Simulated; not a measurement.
# Structure search for Ca2AlO

Level of theory: DFT PBE, scalar-relativistic, plane waves, PAW. All cells share a 420 eV cutoff and Γ-centred k meshes spaced at most about 0.3 Å⁻¹ (about 0.25 or finer for metals, 2π included). No spin polarisation.

The zero of energy is the elements' standard structures at the same level (O₂ as a molecule); no fitted shifts are applied.

These are static total energies at zero pressure. The comparison covers the computed candidates alone. In R-3m, P4/mmm at 18.2 Å³/atom, P-4m2, P3m1, P6/mmm and others an odd number of electrons in the primitive cell allows no gap without spin; a larger cell or a magnetic state could open one. A magnetic state wasn't ruled out in cells without spin, among them R-3m, P4/mmm at 18.2 Å³/atom, P-4m2, P3m1, P6/mmm and others.

Invented guesses were relaxed alike, and ends that match in structure were merged. ΔE counts from the first row. Coordination counts Al or Ca atoms around O (for each partner element, those within 1.25 times its shortest distance or 1.15 times the sum of covalent radii, where it is the nearest in units of that sum or under 1.3; a plus sign parts groups by distance over the sum of covalent radii; the shortest distance is added where it exceeds 1.18 times the sum of covalent radii). The ends were matched against large subsets of the Crystallography Open Database and the Materials Project, so a missing match doesn't prove that a structure is unreported.

```
#           reached from  type and space group  atoms  Å³/atom    coordination  ΔE (meV/atom)  gap on mesh (eV)  in databases
1     NaVSe2 type (R-3m)        R-3m (No. 166)      4     20.5             O 6              0              0.00      no match
2  Er2GaCu type (P4/mmm)      P4/mmm (No. 123)      4     18.2             O 8            186              0.00      no match
3   ZnSnAs2 type (P-4m2)       P-4m2 (No. 115)      4     25.3             O 4            206              0.00      no match
4            random cell        P3m1 (No. 156)      4     23.8             O 2            574              0.00      no match
5   Na2LiN type (P6/mmm)      P6/mmm (No. 191)      4     22.2           O 2+6            610              0.00      no match
6  ZrAl2Zn type (P4/mmm)      P4/mmm (No. 123)      4     21.2  O 8 from 3.0 Å            868              0.00      no match
7            random cell      P4/mmm (No. 123)      4     26.8             O 4           1213              0.00      no match
```

The lowest: Space group R-3m (No. 166), trigonal, a = 3.475 Å, c = 23.554 Å. Around Ca lie 3 O at 2.44 Å, 3 Al at 3.24 Å and 9 Ca at 3.42–3.48 Å; Al has 6 Ca at 3.24 Å and 6 Al at 3.48 Å; O is surrounded by 6 Ca at 2.44 Å. Its energy over the elements is −1.40 eV/atom. It lies below the elements, which doesn't yet make it stable against other compounds or structures. An observed structure of this formula, if there is one, may be missing.

```cif
data_structure
_symmetry_space_group_name_H-M 'R-3m:H'
_symmetry_Int_Tables_number 166
_cell_length_a 3.4755
_cell_length_b 3.4755
_cell_length_c 23.5541
_cell_angle_alpha 90.000
_cell_angle_beta 90.000
_cell_angle_gamma 120.000
_cell_volume 246.39
loop_
_atom_site_label
_atom_site_type_symbol
_atom_site_symmetry_multiplicity
_atom_site_Wyckoff_symbol
_atom_site_fract_x
_atom_site_fract_y
_atom_site_fract_z
_atom_site_occupancy
Ca1 Ca 6 c 0.00000 0.00000 0.22544 1
Al1 Al 3 a 0.00000 0.00000 0.00000 1
O1 O 3 b 0.33333 0.66667 0.16667 1
```

The second: Space group P4/mmm (No. 123), tetragonal, a = 3.058 Å, c = 7.784 Å. Ca is surrounded by 4 O at 2.60 Å, 1 Ca at 2.87 Å, 4 Ca at 3.06 Å and 4 Al at 3.27 Å; Al is surrounded by 4 Al at 3.06 Å and 8 Ca at 3.27 Å; O has 8 Ca at 2.60 Å and 4 O at 3.06 Å. Counting Al or Ca atoms around O, the first has O 6 and the second has O 8. Cells relaxed within their symmetry can be saddle points. Some types were kept out of the candidates beforehand, so the set may lack a known form.
